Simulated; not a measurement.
A starting guess for MgS:

```yaml
crystal:
  lattice:
    - [3.98186, 0.00000, 0.00000]
    - [-1.99093, 3.44839, 0.00000]
    - [0.00000, 0.00000, 6.52137]
  atoms:
    - { symbol: Mg, position: [0.66667, 0.33333, 0.00000] }
    - { symbol: Mg, position: [0.33333, 0.66667, 0.50000] }
    - { symbol: S, position: [0.66667, 0.33333, 0.62520] }
    - { symbol: S, position: [0.33333, 0.66667, 0.12520] }
```

Problem. What pressure and largest force component does DFT-r²SCAN with PAW potentials find here?

Solution. 0.8 GPa and 0.05 eV/Å.

Problem. Cell and atoms are relaxed under the start's symmetry. What changes?

Solution. The volume grows by 1.3 % and the energy changes by -2 meV/atom; space group P6_3mc. Structure at the end of this first relaxation, on a coarse k-mesh:
```yaml
crystal:
  lattice:
    - [4.02784, 0.00000, 0.00000]
    - [-2.01392, 3.48822, 0.00000]
    - [0.00000, 0.00000, 6.45785]
  atoms:
    - { symbol: Mg, position: [0.66667, 0.33333, 0.00276] }
    - { symbol: Mg, position: [0.33333, 0.66667, 0.50276] }
    - { symbol: S, position: [0.66667, 0.33333, 0.62244] }
    - { symbol: S, position: [0.33333, 0.66667, 0.12244] }
```

A made-up cell: these elements were put on the sites of a structure type; the Crystallography Open Database copy checked does not list it. COD files the formula under space group No. 225, so this cell is another polymorph or a model. Whether it is the stable phase at ambient conditions was not checked. The cell was relaxed with r²SCAN under the symmetry of its start; whether a distortion lowers the energy is not shown.

Potentials: the later of the program's two PAW sets.
